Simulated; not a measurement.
SiC₂N₄ in space group Pn-3m (No. 224; Si on 2a, C on 4c, N on 8e) under volume change, r²SCAN in a plane-wave PAW code, atoms relaxed in a fixed cubic cell at each volume.

```csv
V (Å³/atom),E − E(relaxed) (meV/atom),P (GPa),gap on the k-mesh (eV)
19.042,[?],[?],[?]
19.670,[?],[?],[?]
20.297,6.8,3.59,4.89
20.925,0.0,0.00,4.82
21.553,6.3,-3.12,4.76
22.181,23.9,-5.79,4.70
22.808,51.2,-8.09,4.64
```

### Question
Complete the blanks.

### Answer

- 19.670, E − E(relaxed) (meV/atom): 28.9
- 19.670, P (GPa): 7.77
- 19.670, gap on the k-mesh (eV): 4.88
- 19.042, E − E(relaxed) (meV/atom): 68.6
- 19.042, P (GPa): 12.61
- 19.042, gap on the k-mesh (eV): 4.83

### Question
What does a third-order Birch–Murnaghan fit give for V₀, B₀ and B′?

### Answer
V₀ = 20.92 Å³/atom, B₀ = 111 GPa, B′ = 3.9.

The first step of the workflow began from a Materials Project structure, measured or hypothetical; the Crystallography Open Database files this formula in space group No. 224, but the cells were not matched. Whether it is the stable phase at ambient conditions was not checked. The cell was relaxed with r²SCAN under the symmetry of its start; this symmetry holds the Si–N–C links straight, and bending them could make the framework smaller and softer. Its stability against such distortions is not shown here.

Potentials: the later of the program's two PAW sets.
